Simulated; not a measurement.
Problem. Each is relaxed and computed with an electronic-structure code at the r²SCAN level (PAW). Which is the only metal?
(A) SiO2, P4_12_12 (Si on 4a, O on 8b)
(B) Si3N4, P31c (Pearson symbol hP28)
(C) MnSi, P2_13 (Mn on 4a, Si on 4a)
(D) SiC, 4H polytype

Solution. C, MnSi, P2_13 (Mn on 4a, Si on 4a). MnSi: metal; Si3N4: gap 5.34 eV (indirect); SiO2: gap 6.35 eV (direct); SiC: gap 2.60 eV (indirect). Spin orders computed, not proven ground states: MnSi, P2_13 (Mn on 4a, Si on 4a) ferromagnetic. SiO2, P4_12_12 is α-cristobalite, which is metastable at ambient conditions, where quartz is the stable phase. Si3N4, P31c is the α phase, one of the two common forms at ambient pressure (the other is β). All cells were relaxed under the symmetry of their starts (and spin orders); stability against distortions was not tested throughout.

Potentials: the earlier of the program's two PAW sets. The files were generated under PBE; for other functionals the program regenerates the frozen cores, and for LDA and PBEsol the local potential too.
